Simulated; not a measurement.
GdAl2Si2:
```
CELL_PARAMETERS angstrom
      4.21411     0.00000     0.00000
     -2.10705     3.64952     0.00000
      0.00000     0.00000     6.63928
ATOMIC_POSITIONS crystal
  Gd 0.00000 0.00000 0.00000
  Al 0.33333 0.66667 0.64317
  Al 0.66667 0.33333 0.35683
  Si 0.33333 0.66667 0.26111
  Si 0.66667 0.33333 0.73889
```
The run is spin-polarised; directions of the spins, atom by atom: ↑ 0 0 0 0.

Relaxed with PBE.

Question: Which orbitals make up the states near the Fermi level in PBE (plane waves, PAW)?

Answer: Within 0.5 eV of the Fermi level: Gd 4f 73 %, Gd 5d 10 %, Al 3p 5 %. Projections are on Löwdin-orthogonalised atomic valence shells; empty p or d shells of many metals are not among them.

Question: Tabulate the density of states.

Answer: States/eV per cell of 5 atoms, in 0.25 eV bins, energy from the Fermi level.

| E (eV) | total | Gd 4f | Si 3p | Gd 5d |
|---|---|---|---|---|
| -7.85 | 0.37 | 0.00 | 0.00 | 0.02 |
| -7.60 | 0.00 | 0.00 | 0.00 | 0.00 |
| -7.35 | 0.00 | 0.00 | 0.00 | 0.00 |
| -7.10 | 0.00 | 0.00 | 0.00 | 0.00 |
| -6.85 | 0.00 | 0.00 | 0.00 | 0.00 |
| -6.60 | 0.00 | 0.00 | 0.00 | 0.00 |
| -6.35 | 0.32 | 0.00 | 0.13 | 0.04 |
| -6.10 | 1.93 | 0.01 | 0.82 | 0.17 |
| -5.85 | 2.05 | 0.02 | 0.86 | 0.18 |
| -5.60 | 1.51 | 0.03 | 0.62 | 0.14 |
| -5.35 | 1.87 | 0.10 | 0.74 | 0.19 |
| -5.10 | 2.22 | 0.33 | 0.79 | 0.19 |
| -4.85 | 3.55 | 1.80 | 0.75 | 0.17 |
| -4.60 | 26.24 | 24.68 | 0.67 | 0.16 |
| -4.35 | 2.56 | 0.66 | 0.80 | 0.19 |
| -4.10 | 1.63 | 0.14 | 0.62 | 0.13 |
| -3.85 | 1.53 | 0.06 | 0.63 | 0.12 |
| -3.60 | 1.77 | 0.04 | 0.77 | 0.15 |
| -3.35 | 2.74 | 0.03 | 1.24 | 0.28 |
| -3.10 | 3.53 | 0.03 | 1.68 | 0.38 |
| -2.85 | 3.50 | 0.03 | 1.67 | 0.48 |
| -2.60 | 2.88 | 0.02 | 1.42 | 0.46 |
| -2.35 | 3.20 | 0.02 | 1.68 | 0.56 |
| -2.10 | 3.01 | 0.03 | 1.62 | 0.62 |
| -1.85 | 3.22 | 0.05 | 1.79 | 0.72 |
| -1.60 | 3.14 | 0.07 | 1.83 | 0.68 |
| -1.35 | 1.78 | 0.06 | 1.05 | 0.37 |
| -1.10 | 1.14 | 0.05 | 0.65 | 0.23 |
| -0.85 | 0.92 | 0.04 | 0.38 | 0.23 |
| -0.60 | 1.01 | 0.03 | 0.30 | 0.30 |
| -0.35 | 1.11 | 0.07 | 0.23 | 0.38 |
| -0.10 | 1.81 | 0.28 | 0.27 | 0.59 |
| 0.15 | 3.18 | 1.17 | 0.29 | 0.86 |
| 0.40 | 19.76 | 17.56 | 0.26 | 0.75 |
| 0.65 | 7.92 | 6.39 | 0.20 | 0.62 |
| 0.90 | 2.70 | 0.49 | 0.34 | 0.88 |
| 1.15 | 2.24 | 0.29 | 0.27 | 0.67 |
| 1.40 | 3.76 | 0.40 | 0.47 | 1.16 |
| 1.65 | 3.53 | 0.21 | 0.44 | 1.06 |
| 1.90 | 4.04 | 0.17 | 0.48 | 1.31 |
| 2.15 | 3.80 | 0.11 | 0.47 | 1.25 |
| 2.40 | 4.20 | 0.08 | 0.51 | 1.43 |
| 2.65 | 3.73 | 0.06 | 0.49 | 1.20 |
| 2.90 | 4.04 | 0.05 | 0.53 | 1.42 |
| 3.15 | 4.07 | 0.03 | 0.56 | 1.58 |
| 3.40 | 3.95 | 0.03 | 0.60 | 1.42 |
| 3.65 | 3.60 | 0.02 | 0.60 | 1.12 |
| 3.90 | 3.82 | 0.02 | 0.62 | 1.29 |
| 4.15 | 3.79 | 0.02 | 0.57 | 1.41 |
| 4.40 | 3.05 | 0.01 | 0.51 | 0.89 |

Space group P-3m1. The workflow started from an entry of the Crystallography Open Database (COD). Its standing as an ambient phase is unchecked. The PBE relaxation kept the symmetry of its start; its stability against distortions is not shown here. The final state is ferromagnetic, chosen from 4 collinear starts compared on coarse meshes (ties went to the first, and starts can fall back to one state), not a proven ground state. The 4f shell is in the valence, and the state reached may lie above the lowest one. No Hubbard U is applied. Spin–orbit coupling is left out wherever it is not named.

Potentials: the later of the program's two PAW sets.
